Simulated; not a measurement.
Al$_{2}$Se$_{3}$:
```
Al2Se3
1.0
    5.97680     3.42108     0.00000
   -5.97680     3.42108     0.00000
   -3.83045     0.00000     6.36910
Al Se
4 6
Direct
  0.36246   0.44480   0.87065
  0.55520   0.63754   0.37065
  0.73520   0.13600   0.88350
  0.86400   0.26480   0.38350
  0.09101   0.08803   0.01313
  0.91197   0.90899   0.51313
  0.41471   0.75810   0.98513
  0.24190   0.58529   0.48513
  0.75219   0.42843   0.99759
  0.57157   0.24781   0.49759
```

Relaxed with PBE. Special points in fractions of this cell's reciprocal vectors: Γ (0.000, 0.000, 0.000); C (0.362, 0.362, 0.000); C2 (-0.362, 0.638, 0.000); Y2 (-0.500, 0.500, 0.000); M2 (-0.500, 0.500, 0.500); D (-0.269, 0.731, 0.500); D2 (0.269, 0.269, 0.500); A (0.000, 0.000, 0.500); L2 (0.000, 0.500, 0.500); V2 (0.000, 0.500, 0.000).

**Question.** List the band energies nearest the valence-band maximum at these points for DFT-PBE with PAW potentials.

**Answer.** In eV from the valence-band maximum; about four levels below and three above (degenerate sets whole), none deeper than 8.9 eV; points with the same levels are listed once.

```json
[
 {"k": "Γ", "below": "-1.10 -0.85 -0.63 -0.02", "above": "1.80 2.42 2.88"},
 {"k": "C", "below": "-1.47 -1.22 -1.09 -0.17", "above": "2.37 2.59 2.75"},
 {"k": "Y2", "below": "-1.73 -1.40 -1.35 -0.19", "above": "2.62 2.87 3.28"},
 {"k": "M2", "below": "-1.39 -1.39 -0.56 -0.56", "above": "2.49 2.49 3.25 3.25"},
 {"k": "D", "below": "-1.34 -1.34 -0.63 -0.63", "above": "2.67 2.67 3.02 3.02"},
 {"k": "A", "below": "-1.19 -1.19 -0.67 -0.67", "above": "2.98 2.98 3.25 3.25"},
 {"k": "L2", "below": "-1.52 -1.10 -0.87 -0.56", "above": "2.54 2.93 3.42"},
 {"k": "V2", "below": "-1.37 -1.33 -1.16 -0.09", "above": "2.45 2.57 3.17"}
]
```

Space group Cc. The workflow started from a Materials Project entry (that database holds measured and hypothetical structures alike); the Crystallography Open Database files this formula in space group No. 9, but the cells were not matched. Whether it is the stable phase at ambient conditions was not checked. Symmetry was held in the PBE relaxation; its stability against distortions is not shown here. Scalar-relativistic: spin–orbit coupling is off unless named, which matters more the heavier the elements.

Potentials: the later of the program's two PAW sets.
